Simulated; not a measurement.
SiGeBN:
Space group R3m, hexagonal axes (No. 160); a = b = 3.2576 Å, c = 16.2801 Å, α = β = 90.00°, γ = 120.00°

```json
[
 {"atom": "B", "site": "3a", "symmetry": "3m", "x": "0.0000", "y": "0.0000", "z": "0.0110"},
 {"atom": "N", "site": "3a", "symmetry": "3m", "x": "0.0000", "y": "0.0000", "z": "0.1103"},
 {"atom": "Ge", "site": "3a", "symmetry": "3m", "x": "0.0000", "y": "0.0000", "z": "0.4911"},
 {"atom": "Si", "site": "3a", "symmetry": "3m", "x": "0.0000", "y": "0.0000", "z": "0.6377"}
]
```
(The calculation used a cell of 4 atoms; values per cell refer to that cell.)

Relaxed with r²SCAN+D4.

Problem. Tabulate the valence density and the electron localisation function along the shortest N–Ge contact (2.03 Å), DFT-r²SCAN+D4 with PAW potentials.

Solution. 

```
distance from N (Å)  density (e/Å³)   ELF
-------------------  --------------  ----
0.20                           3.40  0.20
0.31                           3.34  0.45
0.41                           2.95  0.68
0.51                           2.32  0.80
0.61                           1.69  0.85
0.71                           1.25  0.86
0.81                           0.97  0.83
0.92                           0.79  0.74
1.02                           0.69  0.61
1.12                           0.67  0.49
1.22                           0.74  0.40
1.32                           1.04  0.32
1.42                           1.99  0.24
1.53                           4.59  0.17
1.63                          10.28  0.13
1.73                          20.11  0.14
1.83                          32.96  0.27
```

The density is the valence pseudo-density with augmentation charge, so density and ELF within about 1 Å of a nucleus are not all-electron values.

The start of the workflow was typed in or built on a structure type; neither database checked (COD, Materials Project) lists it. Whether it is the stable phase at ambient conditions was not checked. Symmetry was held in the r²SCAN+D4 relaxation; whether a distortion lowers the energy is not shown. Its formation energy is positive at this level, so the cell may be metastable or incomplete.

Potentials: the earlier of the program's two PAW sets. The files were generated under PBE; for other functionals the program regenerates the frozen cores, and for LDA and PBEsol the local potential too.
